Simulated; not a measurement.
Input:

Input:
```yaml
crystal:
  lattice:
    - [2.7298189254, 0.0, 0.0]
    - [-1.3649094627, 2.3640925371, 0.0]
    - [0.0, 0.0, 4.3683104135]
  atoms:
    - { symbol: Tc, position: [0.3333333333, 0.6666666667, 0.75] }
    - { symbol: Tc, position: [0.6666666667, 0.3333333333, 0.25] }
kpoints:
  mp_grid: { grid: [17, 17, 9] }
  band_path:
    path:
      - [[0.0, 0.0, 0.0], [0.5, 0.0, 0.0], [0.3333333333, 0.3333333333, 0.0], [0.0, 0.0, 0.0], [0.0, 0.0, 0.5], [0.5, 0.0, 0.5], [0.3333333333, 0.3333333333, 0.5], [0.0, 0.0, 0.5]]  # Γ-M-K-Γ-A-L-H-A
      - [[0.5, 0.0, 0.5], [0.5, 0.0, 0.0]]  # L-M
      - [[0.3333333333, 0.3333333333, 0.5], [0.3333333333, 0.3333333333, 0.0]]  # H-K
    npoints: 12
basis: { xc_grid: 2 }
hamiltonian:
  xc: pbe
  dispersion: d3bj
  pseudopotentials: { kind: paw }
scf:
  n_extra_bands: 8
  convergence: { dr2_threshold: 0.0000000001 }
  occupations: { method: gaussian, width: 0.1 }
checkpoint: { write: metal.run }
output:
  forces: true
  stress: true
  eigenvalues: true
  cutoff_correction: 700 eV
  dos:
    e_range: [-15.0, 12.0]
    de: 0.05
    nscf_kmesh: { grid: [26, 26, 14] }
    projected: { site_lists: { cell: [Tc] } }
```

Output (shortened):

```
Pseudopotential: Tc, paw, valence charge 15
Functional definition: PBE
Crystal: 2 atoms, lattice volume = 28.191 Å³
Basis set: ecut = 500 eV, 699 PW (Γ), exchange–correlation on 40×40×64 points (8 copies of the dense FFT grid, shifted against one another)
Bands: 23, of which v1, the nominal top of the filled ones, is band 15 counted from 1 (14 counted from 0)
Symmetry: 24 space group operations
Space group: P63/mmc (ITA 194), of the structure as read, at distance tolerance 3.0e-5 Å
k-points: 165 of 2601
SCF iter   1: F=—  HF=-10797.665330 eV  |F-HF|=—  |Δ(HF+E_count)|=         —  Δρ=5.54e-2  dr2=8.33e-1  ethr=3.10e-3  ⟨swp⟩=5.0  Hψ=15698  notcnv=0  defer=7
preconditioner: auto → none
SCF iter   2: F=—  HF=-10797.469152 eV  |F-HF|=—  |Δ(HF+E_count)|=   1.96e-1  Δρ=3.28e-2  dr2=2.90e-1  ethr=2.78e-3  ⟨swp⟩=2.0  Hψ=5891  notcnv=0  defer=445
SCF iter   3: F=—  HF=-10797.372058 eV  |F-HF|=—  |Δ(HF+E_count)|=   9.71e-2  Δρ=2.44e-3  dr2=7.70e-4  ethr=9.66e-4  ⟨swp⟩=3.0  Hψ=6600  notcnv=0  defer=480
SCF iter   4: F=—  HF=-10797.372179 eV  |F-HF|=—  |Δ(HF+E_count)|=   1.21e-4  Δρ=9.86e-5  dr2=1.94e-6  ethr=2.57e-6  ⟨swp⟩=2.0  Hψ=4863  notcnv=0  defer=472
SCF iter   5: F=—  HF=-10797.372178 eV  |F-HF|=—  |Δ(HF+E_count)|=   6.84e-7  Δρ=1.74e-5  dr2=2.20e-8  ethr=6.47e-9  ⟨swp⟩=2.4  Hψ=5203  notcnv=0  defer=472
SCF iter   6: F=—  HF=-10797.372178 eV  |F-HF|=—  |Δ(HF+E_count)|=   3.12e-8  Δρ=3.81e-6  dr2=2.01e-9  ethr=7.35e-11  ⟨swp⟩=2.1  Hψ=5743  notcnv=0  defer=472
SCF iter   7: F=—  HF=-10797.372178 eV  |F-HF|=—  |Δ(HF+E_count)|=  1.15e-10  Δρ=1.09e-6  dr2=2.17e-10  ethr=6.71e-12  ⟨swp⟩=2.2  Hψ=5509  notcnv=0  defer=472
SCF iter   8: F=-10797.372178 eV  HF=-10797.372178 eV  |F-HF|=1.82e-12  |Δ(HF+E_count)|=  8.73e-11  Δρ=6.98e-8  dr2=5.90e-13  ethr=1.00e-12  ⟨swp⟩=8.5  Hψ=15275  notcnv=0
SCF 1 converged in 8 iterations: F = -10797.372178 eV  dr2 = 5.90e-13
NSCF: frozen V_eff on 111 k-points
NSCF: frozen V_eff on 560 k-points
SCF converged after 8 iterations
Free energy (F): -10797.372178 eV
Harris-Foulkes:  -10797.372178 eV  (|F-HF|=1.82e-12)
Internal energy: -10797.362481 eV  (E = F + TS)
E sigma→0 (E₀):  -10797.367329 eV
Entropy (-TS):   -0.009698 eV (-4.849 meV/atom)
Estimated correction to a cutoff of 700 eV: -0.001111 eV
Fermi energy:    22.751005 eV
--- Per-component energies (eV) ---
  E_band       = -85.392469
  E_kinetic    = 1249.272470
  E_local      = -2340.290771  (includes V_loc(G=0)·N_el)
  E_nonlocal   = 572.302899
  E_hartree    = 632.583904
  E_xc         = -479.861755
  E_vxc        = -591.103996  (∫ρ·V_xc dr)
  E_paw        = -6556.599127  (= ΣΔE_a)
  E_vpaw       = -240.740854  (= ΣTr[D̂ρ^β])
  E_aug_tail   = -0.000059  (compensation charges beyond the density's cutoff)
  E_ewald      = -3873.477183
  E_disp       = -1.292858  (pairwise vdW)
  E_smearing   = -0.009698  (= −TS)
  E_closure    = 0.000000  (closes the sum)
  Σ components = -10797.372178   (vs F -10797.372178, Δ=0.00e0)
  [band-id]    e_kinetic+e_local+e_nonlocal+2·e_hartree+e_vxc+e_vpaw+e_augmentation_tail = -85.392504   (vs E_band -85.392469, Δ=-3.55e-5)
--- Forces (eV/Å), atoms counted from 1 ---
  atom   1  Tc     0.00000000     0.00000000     0.00000000
  atom   2  Tc     0.00000000     0.00000000     0.00000000
  max |Σ_I F_I| component: 4.63e-18 eV/Å
--- Stress (GPa, compression-positive) ---
       -0.001720       0.000000       0.000000
        0.000000      -0.001720       0.000000
        0.000000       0.000000      -0.011250
  P = ⅓ Tr σ = -0.0049 GPa (-0.049 kbar)
--- Band table (eV; the first three rows and the last of 165) ---
  k-point 0: bands = ["-44.0401", "-43.7816", "-16.6967", "-15.5312", "-15.5312", "-15.3336", "-15.3336", "-15.2897", "15.4045", "17.2467", "21.1749", "21.1749", "21.2699", "21.9163", "21.9163", "22.6145", "22.6145", "24.5135", "25.3507", "25.3507", …
  k-point 1: bands = ["-44.0324", "-43.7895", "-16.6566", "-15.5253", "-15.5253", "-15.3396", "-15.3396", "-15.3348", "15.5437", "17.2913", "21.1005", "21.1005", "21.1948", "21.8312", "21.8312", "22.8064", "22.8064", "24.1031", "25.3628", "25.3628", …
  k-point 2: bands = ["-44.0104", "-43.8124", "-16.5404", "-15.5083", "-15.5083", "-15.4636", "-15.3569", "-15.3569", "15.9398", "17.4056", "20.9780", "20.9780", "21.0004", "21.6163", "21.6163", "23.1232", "23.2673", "23.2673", "25.3488", "25.3488", …
  k-point 164: bands = ["-43.7483", "-43.7452", "-16.4205", "-16.4096", "-16.1288", "-16.0549", "-15.5511", "-15.5382", "18.6808", "18.8222", "19.3807", "19.6000", "20.9312", "20.9921", "22.5932", "22.8864", "25.3908", "25.5001", "31.8840", "31.9167", …
```

Cost: roughly 36 core-seconds on shared cores.

Space group P6_3/mmc (hcp (Mg type)). The PBE+D3(BJ) relaxation kept the symmetry of its start. No spin polarisation was allowed. The pairwise dispersion correction was not fitted to metals. Scalar-relativistic: spin–orbit coupling is off unless named, which matters more the heavier the elements.

Potentials: the later of the program's two PAW sets.

The program is a plane-wave DFT code.
